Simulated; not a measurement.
## LaYCl2O2: what a change of scf.n_extra_bands does

Level of theory: PBE, no spin polarisation, scalar-relativistic; plane waves to 420 eV (PAW set soft_2), k-mesh 2×2×2. These are the settings of the reference run.

Cell:

```
cell
1.0
    -4.0223    4.0223    6.8961
    -4.0223    4.0223   -6.8961
    -4.0223   -8.0447    0.0000
Cl Y La O
12 6 6 12
Direct
  0.8163 0.1837 0.0000
  0.9830 0.3504 0.6667
  0.3163 0.6837 0.0000
  0.4830 0.8504 0.6667
  0.6496 0.0170 0.3333
  0.1496 0.5170 0.3333
  0.7699 0.3968 0.3333
  0.9366 0.5634 0.0000
  0.2699 0.8968 0.3333
  0.4366 0.0634 0.0000
  0.6032 0.2301 0.6667
  0.1032 0.7301 0.6667
  0.0019 0.1648 0.3333
  0.1686 0.3314 0.0000
  0.5019 0.6648 0.3333
  0.6686 0.8314 0.0000
  0.8352 0.9981 0.6667
  0.3352 0.4981 0.6667
  0.4207 0.2460 0.3333
  0.5874 0.4126 0.0000
  0.9207 0.7460 0.3333
  0.0874 0.9126 0.0000
  0.2540 0.0793 0.6667
  0.7540 0.5793 0.6667
  0.9952 0.0048 0.5000
  0.1619 0.1714 0.1667
  0.4952 0.5048 0.5000
  0.6619 0.6714 0.1667
  0.8286 0.8381 0.8333
  0.3286 0.3381 0.8333
  0.9119 0.9214 0.1667
  0.0786 0.0881 0.8333
  0.4119 0.4214 0.1667
  0.5786 0.5881 0.8333
  0.7452 0.7548 0.5000
  0.2452 0.2548 0.5000
```

The reference run of this cell is solved again as a single point with these keys changed:

| key | reference run | changed run |
| --- | --- | --- |
| scf.n_extra_bands | not typed | 32 |

Problem. Does this change matter?

Solution. 

```
                                    quantity  reference run  changed run
energy, changed less reference (meV an atom)              0          0.0
                              pressure (GPa)            0.0          0.0
                        largest force (eV/Å)           0.00         0.00
                        gap on the mesh (eV)           4.17         4.17
```

It took 7 iterations from the trained starting density.

Caveats: a single point, atoms not relaxed again; semilocal functionals make gaps too small and can close them.

Time and hardware: of two timed runs behind this (inputs of 36 atoms), the shorter needed 6.1 s of wall time and the longer 8.8 s, on 8 threads of Arm Neoverse V2. Of these: PBE single point, 8.8 s. Launch command: `dft run input.yaml --threads 8 --pin off --max-ram 14336MiB --backend cpu --events-out ev --progress --plain --runs-dir out`. The hosts were shared with other jobs. The program was a development build.
